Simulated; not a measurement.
Input:

Input:
```yaml
crystal:
  lattice:
    - [0.0, 2.317, 2.317]
    - [2.317, 0.0, 2.317]
    - [2.317, 2.317, 0.0]
  atoms:
    - { symbol: Na, position: [0.0, 0.0, 0.0] }
    - { symbol: F, position: [0.5, 0.5, 0.5] }
kpoints:
  mp_grid: { grid: [9, 9, 9] }
basis: { xc_grid: 2 }
hamiltonian:
  xc: pbe
  pseudopotentials: { kind: paw }
scf:
  occupations: { method: gaussian, width: 0.05 }
relax:
  f_tol: 0.02
  max_steps: 150
  cell: {}
output: { eigenvalues: true }
```

Output (shortened):

```
Pseudopotential: Na, paw, valence charge 9
Pseudopotential: F, paw, valence charge 7
Functional definition: PBE
Crystal: 2 atoms, lattice volume = 24.878 Å³
Basis set: ecut = 420 eV, 531 PW (Γ), exchange–correlation on 48×48×48 points (8 copies of the dense FFT grid, shifted against one another)
Bands: 12, of which v1, the nominal top of the filled ones, is band 8 counted from 1 (7 counted from 0)
Symmetry: 48 space group operations
Space group: Fm-3m (ITA 225), of the structure as read, at distance tolerance 2.9e-5 Å
k-points: 35 of 729
SCF 1 converged in 6 iterations: F = -2297.424187 eV  dr2 = 3.38e-8
relax step   1: F+E_penalty+E_count = -2297.42418681 eV  Δ(F+E_penalty+E_count) = +0.000e0 eV  max|allowed force component| = 0.0 eV/Å  Δτ_max = 0.0000 Å  P = +2.132 GPa  Ω = 24.878 Å³  (6 SCF iters, dr2 threshold 1.00e-7 eV, accepted)
Crystal: 2 atoms, lattice volume = 25.259 Å³
SCF 2 converged in 5 iterations: F = -2297.427101 eV  dr2 = 7.49e-8
relax step   2: F+E_penalty+E_count = -2297.42710131 eV  Δ(F+E_penalty+E_count) = -2.914e-3 eV  max|allowed force component| = 0.0 eV/Å  Δτ_max = 0.0000 Å  P = +1.235 GPa  Ω = 25.259 Å³  energy of the carried Pulay correction = -1.080e-3 eV  (5 SCF iters, dr2 …
Crystal: 2 atoms, lattice volume = 25.803 Å³
SCF 3 converged in 5 iterations: F = -2297.427723 eV  dr2 = 1.57e-7
relax step   3: F+E_penalty+E_count = -2297.42772348 eV  Δ(F+E_penalty+E_count) = -6.222e-4 eV  max|allowed force component| = 0.0 eV/Å  Δτ_max = 0.0000 Å  P = +0.039 GPa  Ω = 25.803 Å³  energy of the carried Pulay correction = -2.594e-3 eV  (5 SCF iters, dr2 …
Crystal: 2 atoms, lattice volume = 25.803 Å³
SCF 4 converged in 7 iterations: F = -2297.430981 eV  dr2 = 1.15e-12
relax step   4: F+E_penalty+E_count = -2297.43098081 eV  Δ(F+E_penalty+E_count) = -3.257e-3 eV  max|allowed force component| = 0.0 eV/Å  Δτ_max = 0.0000 Å  P = +0.304 GPa  Ω = 25.803 Å³  stress off target by 3.04e-1 GPa  SCF on the basis re-selected at this …
Crystal: 2 atoms, lattice volume = 25.944 Å³
SCF 5 converged in 5 iterations: F = -2297.430728 eV  dr2 = 4.95e-9
relax step   5: F+E_penalty+E_count = -2297.43072786 eV  Δ(F+E_penalty+E_count) = +2.530e-4 eV  max|allowed force component| = 0.0 eV/Å  Δτ_max = 0.0000 Å  P = +0.040 GPa  Ω = 25.944 Å³  energy of the carried Pulay correction = -4.048e-4 eV  (5 SCF iters, dr2 …
Crystal: 2 atoms, lattice volume = 25.944 Å³
SCF 6 converged in 7 iterations: F = -2297.431058 eV  dr2 = 1.80e-11
relax step   6: F+E_penalty+E_count = -2297.43105827 eV  Δ(F+E_penalty+E_count) = -3.304e-4 eV  max|allowed force component| = 0.0 eV/Å  Δτ_max = 0.0000 Å  P = +0.054 GPa  Ω = 25.944 Å³  stress off target by 5.37e-2 GPa  SCF on the basis re-selected at this …
Crystal: 2 atoms, lattice volume = 25.971 Å³
SCF 7 converged in 4 iterations: F = -2297.430987 eV  dr2 = 5.22e-9
relax step   7: F+E_penalty+E_count = -2297.43098713 eV  Δ(F+E_penalty+E_count) = +7.114e-5 eV  max|allowed force component| = 0.0 eV/Å  Δτ_max = 0.0000 Å  P = +0.006 GPa  Ω = 25.971 Å³  energy of the carried Pulay correction = -7.612e-5 eV  (4 SCF iters, dr2 …
Crystal: 2 atoms, lattice volume = 25.971 Å³
SCF 8 converged in 6 iterations: F = -2297.431140 eV  dr2 = 1.51e-11
relax step   8: F+E_penalty+E_count = -2297.43114008 eV  Δ(F+E_penalty+E_count) = -1.530e-4 eV  max|allowed force component| = 0.0 eV/Å  Δτ_max = 0.0000 Å  P = +0.008 GPa  Ω = 25.971 Å³  stress off target by 8.21e-3 GPa  SCF on the basis re-selected at this …
SCF converged after 6 iterations
Free energy (F): -2297.431140 eV
Harris-Foulkes:  -2297.431140 eV  (|F-HF|=9.09e-12)
Internal energy: -2297.431140 eV  (E = F + TS)
E sigma→0 (E₀):  -2297.431140 eV
Fermi energy:    3.753239 eV
--- Per-component energies (eV) ---
  E_band       = -239.125659
  E_kinetic    = 328.796458
  E_local      = -1719.140473  (includes V_loc(G=0)·N_el)
  E_nonlocal   = 188.589184
  E_hartree    = 611.152097
  E_xc         = -120.078916
  E_vxc        = -154.014017  (∫ρ·V_xc dr)
  E_paw        = -463.587164  (= ΣΔE_a)
  E_vpaw       = -105.663082  (= ΣTr[D̂ρ^β])
  E_aug_tail   = 0.002104  (compensation charges beyond the density's cutoff)
  E_ewald      = -1123.164430
  E_smearing   =  0.000000  (= −TS)
  E_closure    = 0.000000  (closes the sum)
  Σ components = -2297.431140   (vs F -2297.431140, Δ=0.00e0)
--- Forces (eV/Å), atoms counted from 1 ---
  atom   1  Na     0.00000000     0.00000000     0.00000000
  atom   2  F      0.00000000     0.00000000     0.00000000
  max |Σ_I F_I| component: 0.0 eV/Å
--- Stress (GPa, compression-positive) ---
        0.008212       0.000000       0.000000
        0.000000       0.008212       0.000000
        0.000000       0.000000       0.008212
  P = ⅓ Tr σ = 0.0082 GPa (0.082 kbar)
--- Band table (eV; the first three rows and the last of 35) ---
  k-point 0: bands = ["-46.4953", "-18.3839", "-18.3653", "-18.3653", "-18.3653", "0.7089", "0.7089", "0.7089", "6.7971", "19.3881", "19.3881", "19.3881"]
  k-point 1: bands = ["-46.4941", "-18.6218", "-18.3666", "-18.3666", "-18.1140", "0.4847", "0.6812", "0.6812", "7.2202", "17.9249", "19.5631", "19.5631"]
  k-point 2: bands = ["-46.4909", "-18.8289", "-18.3698", "-18.3698", "-17.8728", "-0.0050", "0.6120", "0.6120", "8.2862", "16.0187", "19.9717", "19.9717"]
  k-point 34: bands = ["-46.4815", "-18.7387", "-18.4396", "-18.4379", "-17.8264", "-0.2316", "-0.0269", "0.2266", "13.2020", "13.7223", "15.7052", "17.4506"]
--- Relaxed structure (5 steps of the walk, 5 accepted, 3 SCFs on fresh bases) ---
  F+E_penalty+E_count = -2297.43114008 eV   max|allowed force component| = 0.0 eV/Å   (the final SCF, on the basis selected at the relaxed cell)
  cell:  # Å, volume = 25.9710 Å³
    - [0.0, 2.3504601996436203, 2.3504601996436203]
    - [2.3504601996436203, 0.0, 2.3504601996436203]
    - [2.3504601996436203, 2.3504601996436203, 0.0]
  atoms:
    - { symbol: Na, position: [0.0, 0.0, 0.0] }
    - { symbol: F, position: [0.5, 0.5, 0.5] }
```

Cost: very roughly 7 core-seconds on shared cores.

The cell was relaxed with PBE under the symmetry of its start.

Potentials: the later of the program's two PAW sets.

The program is a plane-wave DFT code.
